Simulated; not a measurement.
## Property card for two-dimensional Mo2CO2

Mo2CO2:
```
CELL_PARAMETERS angstrom
      2.85837     0.00000     0.00000
     -1.42918     2.47542     0.00000
      0.00000     0.00000    37.00000
ATOMIC_POSITIONS crystal
  O  0.00000 0.00000 0.43031
  Mo 0.66667 0.33333 0.46288
  C  0.00000 0.00000 0.50000
  Mo 0.33333 0.66667 0.53712
  O  0.00000 0.00000 0.56969
```
Free-standing layer in the xy plane with vacuum along z and no interaction between images.

Method: plane-wave PAW r²SCAN+D4. Lattice and atoms are relaxed at this level; other levels are named.

### Structure

```yaml
In-plane lattice: a = 2.858 Å
distance_between_the_outermost_nuclei: 5.16 Å
```

### Electronic structure

```yaml
electronic_character: metallic
work_function: 7.57 eV
Gap with spin–orbit coupling: none
```

### Charges

```yaml
bader_charges: O -0.99, Mo +1.70, C -1.42 e
```

Space group P-3m1 (M2XT2 MXene (hcp sites)-type). The layer was typed in or built on a layer type; whether it exists free-standing was not checked. The r²SCAN+D4 relaxation kept the symmetry of its start; its stability against distortions is not shown here. The run is not spin-polarised. No Hubbard U is applied. Spin–orbit coupling is left out wherever it is not named.

Potentials: the later of the program's two PAW sets.
